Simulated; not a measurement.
TePb:
Space group Fm-3m (No. 225); a = b = c = 6.5345 Å, α = β = γ = 90.00°

| atom | site | symmetry | x | y | z |
|---|---|---|---|---|---|
| Te | 4a | m-3m | 0.0000 | 0.0000 | 0.0000 |
| Pb | 4b | m-3m | 0.5000 | 0.5000 | 0.5000 |
(The calculation used a cell of 2 atoms; values per cell refer to that cell.)

This is the r²SCAN-relaxed structure.

Q: All from the unnamed program at the r²SCAN level (PAW), unless another level is named. Predict the Bader charges.

A: Te -0.78, Pb +0.78 e.

The r²SCAN relaxation kept the symmetry of its start; of distortions, only those at the zone centre were tested. Scalar-relativistic: spin–orbit coupling is off unless named, which matters more the heavier the elements.

Potentials: the later of the program's two PAW sets.
